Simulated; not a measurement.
Input and command of a plane-wave DFT calculation:

```yaml
crystal:
  lattice:
    - [1.9134908567, -7.3696486549, 0.0]
    - [1.9134908567, 7.3696486549, 0.0]
    - [0.0, 0.0, 6.7738411037]
  atoms:
    - { symbol: Rb, position: [0.6396479699, 0.3603520301, 0.1427394975] }
    - { symbol: Rb, position: [0.3603520301, 0.6396479699, 0.6427394975] }
    - { symbol: Al, position: [0.8944551726, 0.1055448274, 0.1424045465] }
    - { symbol: Al, position: [0.1055448274, 0.8944551726, 0.6424045465] }
    - { symbol: H, position: [0.8334987399, 0.1665012601, 0.9403288334] }
    - { symbol: H, position: [0.3954803268, 0.6045196732, 0.1427493416] }
    - { symbol: H, position: [0.6045196732, 0.3954803268, 0.6427493416] }
    - { symbol: H, position: [-0.004814438, 1.004814438, 0.6407955297] }
    - { symbol: H, position: [1.004814438, -0.004814438, 0.1407955297] }
    - { symbol: H, position: [0.8340068634, 0.1659931366, 0.3453832512] }
    - { symbol: H, position: [0.1659931366, 0.8340068634, 0.8453832512] }
basis:
  ecutwfc: 420
kpoints:
  mp_grid: { grid: [6, 6, 4] }
hamiltonian:
  xc: pbe
scf:
  occupations: { method: gaussian, width: 0.1 }
output:
  forces: true
  stress: true
  eigenvalues: true
```

```bash
dft run input.yaml --threads 2 --pin off --max-ram 5120MiB --backend cpu --events-out ev --progress --plain --runs-dir out
```

Processor: Arm Neoverse V1, 2 threads, on a host shared with other jobs.

Question: Estimate time, memory and problem size.

Answer: About 13 s on 2 threads of Arm Neoverse V1, on a shared host, peak memory 0.53 GiB. It solves 27 bands at 47 k points (the mesh reduced by the symmetry that the task leaves, which can be less than the crystal's) with about 3717 plane waves, in 10 SCF iterations.
